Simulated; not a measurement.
Given:

SnO:
```xyz
2
Lattice="3.3874 0.0000 0.0000 -1.6937 2.9335 0.0000 0.0000 0.0000 3.2908" Properties=species:S:1:pos:R:3 pbc="T T T"
Sn     0.0000     0.0000     0.0000
O      1.6937     0.9778     1.6454
```

This is the PBE-relaxed structure.

Problem. All from the unnamed program at the PBE level (PAW), unless another level is named. Give the electronic character.

Solution. metallic (no gap).

Problem. Next, the formation energy from the elements (no fitted shifts)?

Solution. -0.70 eV/atom.

Problem. Predict the density of states at the Fermi level.

Solution. 0.10 states/eV per atom (mean over ±0.08 eV).

Space group P-6m2. The cell is a constructed one: a structure type filled with these elements; neither database checked (COD, Materials Project) lists it. It is not the phase usual at ambient conditions (space group No. 129). Symmetry was held in the PBE relaxation; whether a distortion lowers the energy is not shown. The references are the lowest solids computed at this level, not always the standard phases (solids in place of the gases). Scalar-relativistic: spin–orbit coupling is off unless named, which matters more the heavier the elements.

Potentials: the later of the program's two PAW sets.
